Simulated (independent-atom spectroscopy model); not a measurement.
Calculated thin-foil intensities (RBEB ionisation, xraylib yields and rates) for an ideal detector. Only a fixed set of main lines is modelled (Kα, Kβ; from Sc Lℓ, Lη, Lα, Lβ1-4,6,15, Lγ1-3; from Gd Mα and Mβ, which are rough), and Siegbahn partners within 80 eV are merged at their weighted mean. Lines under 0.5 % are left out. Conditions: 300 keV beam, spectrum up to 20 keV.

Q: Which composition gives this spectrum?

```
energy (keV)  relative intensity
       0.677               100.0
       1.482                 3.7
       1.542                 1.4
       1.694                91.6
       1.752                39.3
       1.775                0.51
       1.823                 5.4
       2.051                0.61
       2.422                48.5
       2.525                24.7
       9.419                 1.7
      10.731                 3.2
      10.839                27.9
      12.691                 1.4
      12.976                 6.0
      13.024                10.7
      13.211                 1.5
      13.375                61.6
      14.958                 9.6
      15.185                 1.1
      15.248                 2.2
```

In this model the signal per atom, relative to the largest, is 0.344 for the peak at 0.677, 0.630 for the peak at 1.694, 1.00 for the peak at 2.422.

A. RbBi₃F₁₀
B. RbBiF₆
C. Rb₃BiF₆
D. RbBiF₄

A: C. Assignments: 0.677 F Kα1,2, 1.482 Rb Lℓ, 1.542 Rb Lη, 1.694 Rb Lα1,2, 1.752 Rb Lβ1, 1.775 Rb Lβ6, 1.823 Rb Lβ3,4, 2.051 Rb Lγ2,3, 2.422 Bi Mα1,2, 2.525 Bi Mβ, 9.419 Bi Lℓ, 10.731 Bi Lα2, 10.839 Bi Lα1, 12.691 Bi Lβ4, 12.976 Bi Lβ2,15, 13.024 Bi Lβ1, 13.211 Bi Lβ3, 13.375 Rb Kα1,2, 14.958 Rb Kβ1,3, 15.185 Rb Kβ2, 15.248 Bi Lγ1. Intensity over signal per atom gives F 100.0/0.344 ≈ 290, Rb 91.6/0.630 ≈ 150, Bi 48.5/1.00 ≈ 49, in the ratio 6 : 3 : 1.
